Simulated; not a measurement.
Input:

ScF₃:
```cif
data_F3Sc
_chemical_formula_sum 'Sc1 F3'
_space_group_name_H-M_alt 'P 1'
_space_group_IT_number 1
_cell_length_a 4.03031
_cell_length_b 4.03031
_cell_length_c 4.03031
_cell_angle_alpha 90.000
_cell_angle_beta 90.000
_cell_angle_gamma 90.000
loop_
_space_group_symop_operation_xyz
  'x, y, z'
loop_
_atom_site_label
_atom_site_type_symbol
_atom_site_fract_x
_atom_site_fract_y
_atom_site_fract_z
_atom_site_occupancy
Sc1 Sc 0.00000 0.00000 0.00000 1
F1 F 0.50000 0.00000 0.00000 1
F2 F 0.00000 0.50000 0.00000 1
F3 F 0.00000 0.00000 0.50000 1
```

This is the r²SCAN-relaxed structure.

Task: All from the unnamed program at the r²SCAN level (PAW), unless another level is named. Estimate the Bader charges.

Result: Sc +2.29, F -0.76 e.

Space group Pm-3m (ReO3 type). The workflow started from an entry of the Crystallography Open Database (COD, 300 K), which files this formula under 4 space groups. Its standing as an ambient phase is unchecked. The r²SCAN relaxation kept the symmetry of its start; whether a distortion lowers the energy is not shown. No spin polarisation was allowed.

Potentials: the later of the program's two PAW sets.
